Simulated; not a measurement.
Starting cell, LiCa$_{2}$CuN$_{2}$ (space group P4_2/mnm):

```
LiCa2CuN2
1.0
    5.17069     0.00000     0.00000
    0.00000     5.17069     0.00000
    0.00000     0.00000     6.44417
Li Ca Cu N
2 4 2 4
Direct
  0.50000   0.50000   0.50000
  0.00000   0.00000   0.00000
  0.00000   0.50000   0.25000
  0.00000   0.50000   0.75000
  0.50000   0.00000   0.25000
  0.50000   0.00000   0.75000
  0.50000   0.50000   0.00000
  0.00000   0.00000   0.50000
  0.24807   0.75193   0.50000
  0.75193   0.24807   0.50000
  0.74807   0.74807   0.00000
  0.25193   0.25193   0.00000
```

The atoms are displaced by Q × the pattern below (from a DFPT mode at Γ, largest move 1; Q in Å), at fixed cell.

```
atom       x       y       z
----  ------  ------  ------
Ca3    0.000   0.000  -1.000
Ca4    0.000   0.000   1.000
Ca5    0.000   0.000   1.000
Ca6    0.000   0.000  -1.000
N9    -0.624  -0.624   0.000
N10    0.624   0.624   0.000
N11   -0.624   0.624   0.000
N12    0.624  -0.624   0.000
```

Atoms not listed stay in place.

All values below come from LDA (plane waves to 420 eV, PAW, scalar-relativistic). k mesh 5×5×4 (Γ-centred), Fermi-Dirac smearing 0.05 eV. LiCa2CuN2 is run without spin polarisation. LiCa2CuN2 was relaxed with its symmetry unable to fall. This structure of LiCa2CuN2 comes from the Materials Project and wasn't matched to a measured cell, so whether it has been observed is unchecked.

At one point of the scan the forces (eV/Å) are:

```
atom      Fx      Fy      Fz
----  ------  ------  ------
Li1    0.000   0.000   0.000
Li2    0.000   0.000   0.000
Ca3    0.000   0.000  -1.636
Ca4    0.000   0.000   1.636
Ca5    0.000   0.000   1.636
Ca6    0.000   0.000  -1.636
Cu7    0.000   0.000   0.000
Cu8    0.000   0.000   0.000
N9    -0.412  -0.330   0.000
N10    0.412   0.330   0.000
N11   -0.412   0.330   0.000
N12    0.412  -0.330   0.000
```

**Question.** Which point is it?
A) Q = -0.120 Å
B) Q = -0.150 Å
C) Q = -0.030 Å
D) Q = -0.060 Å

**Answer.** B, Q = -0.150 Å

(A displaced cell: forces are minus the slopes of the energy, force constants its curvatures, and phonons follow from these.)
